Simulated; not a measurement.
Ge:
```
Ge
1.0
    5.57318     0.00000     0.00000
    0.00000     5.57318     0.00000
    0.00000     0.00000    31.00000
Ge
6
Direct
  0.00000   0.00000   0.50000
  0.50000   0.50000   0.50000
  0.15311   0.65311   0.54042
  0.84689   0.34689   0.54042
  0.65311   0.84689   0.45958
  0.34689   0.15311   0.45958
```
Free-standing layer in the xy plane with vacuum along z and no interaction between images.

Relaxed with r²SCAN+D4. Special points in fractions of this cell's reciprocal vectors: M (0.500, 0.500, 0.000); Γ (0.000, 0.000, 0.000); X (0.000, 0.500, 0.000).

### Question
List the band energies nearest the Fermi level at these points for r²SCAN+D4 (plane waves, PAW).

### Answer
In eV from the Fermi level; about four levels below and three above (degenerate sets whole), none deeper than 8.9 eV; points with the same levels are listed once.

```tsv
k	below	above
M	-3.16 -3.16 -0.84 -0.84	0.04 0.04 0.27 0.27
Γ	-2.46 -2.46 -2.07 -0.57 -0.15	0.07 0.07 2.50
X	-1.65 -1.65 -1.07 -1.07	1.03 1.03 3.19 3.19
```

Space group P-42_1m (buckled pentagonal (penta-graphene)-type). The layer was typed in or built on a layer type; whether it exists free-standing was not checked. The r²SCAN+D4 relaxation kept the symmetry of its start; whether a distortion lowers the energy is not shown. Spin–orbit coupling is left out wherever it is not named.

Potentials: the later of the program's two PAW sets.
